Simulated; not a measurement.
MgIn$_{2}$O$_{4}$:
```
MgIn2O4
1.0
    0.00000     4.47542     4.47542
    4.47542     0.00000     4.47542
    4.47542     4.47542     0.00000
In Mg O
4 2 8
Direct
  0.62500   0.62500   0.62500
  0.12500   0.62500   0.62500
  0.62500   0.12500   0.62500
  0.62500   0.62500   0.12500
  0.25000   0.25000   0.25000
  0.00000   0.00000   0.00000
  0.86892   0.86892   0.86892
  0.39324   0.86892   0.86892
  0.86892   0.39324   0.86892
  0.86892   0.86892   0.39324
  0.38108   0.38108   0.38108
  0.85676   0.38108   0.38108
  0.38108   0.85676   0.38108
  0.38108   0.38108   0.85676
```

Relaxed with PBEsol.

Give the optical modes at the zone centre with their infrared activity from DFPT, DFT-PBEsol with PAW potentials.

Transverse frequencies, without the LO–TO term; a row sums one degenerate level.

| ω (cm⁻¹) | degeneracy | IR ((D/Å)²/amu) | activity |
|---|---|---|---|
| 83 | 3 | 0.00 | IR-inactive |
| 163 | 2 | 0.00 | IR-inactive |
| 171 | 3 | 0.07 | IR |
| 271 | 3 | 0.00 | IR-inactive |
| 293 | 1 | 0.00 | IR-inactive |
| 311 | 3 | 0.00 | IR-inactive |
| 318 | 3 | 0.00 | IR-inactive |
| 318 | 2 | 0.00 | IR-inactive |
| 353 | 3 | 150.15 | IR |
| 382 | 3 | 0.00 | IR-inactive |
| 436 | 3 | 0.00 | IR-inactive |
| 464 | 2 | 0.00 | IR-inactive |
| 482 | 3 | 43.17 | IR |
| 510 | 3 | 0.00 | IR-inactive |
| 552 | 1 | 0.00 | IR-inactive |
| 578 | 1 | 0.00 | IR-inactive |

How high does the top mode go among those that the LO–TO term moves?

593 cm⁻¹ for q along x.

Space group Fd-3m (spinel). A made-up cell: these elements were put on the sites of a structure type; the Crystallography Open Database copy checked does not list it. Its standing as an ambient phase is unchecked. The cell was relaxed with PBEsol under the symmetry of its start; its stability against distortions is not shown here.

Potentials: the earlier of the program's two PAW sets. The files were generated under PBE; for other functionals the program regenerates the frozen cores, and for LDA and PBEsol the local potential too.
